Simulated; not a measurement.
Monolayer Mo$_{2}$Cl$_{2}$N (M2XT2 MXene (fcc sites)-type, P-3m1 in the vacuum cell, 5 atoms) under equal strain ε along x and y, atoms relaxed, PBE (plane waves, PAW). Strained cells keep size and symmetry, so buckling is not allowed; words on stability below refer to the unstrained layer.

| ε (%) | tension xx (N/m) |
|---|---|
| -4 | -14.93 |
| -2 | -6.43 |
| 0 | 0.01 |
| 2 | 4.54 |
| 4 | ? |

Question: Fit the shown tensions and predict the withheld one.

Answer: A parabola gives σ = 0.03 + 274.6ε + (-2481)ε² N/m, whose slope estimates C11 + C12. At ε = 0.04 that is 7.04 N/m. The run itself gave 4.93 N/m.

The layer was typed in or built on a layer type; whether it exists free-standing was not checked. The cell was relaxed with PBE under the symmetry of its start. At this level the flat layer is dynamically unstable (imaginary phonons). The workflow began spin-polarised and lost its moments.

Potentials: the later of the program's two PAW sets.
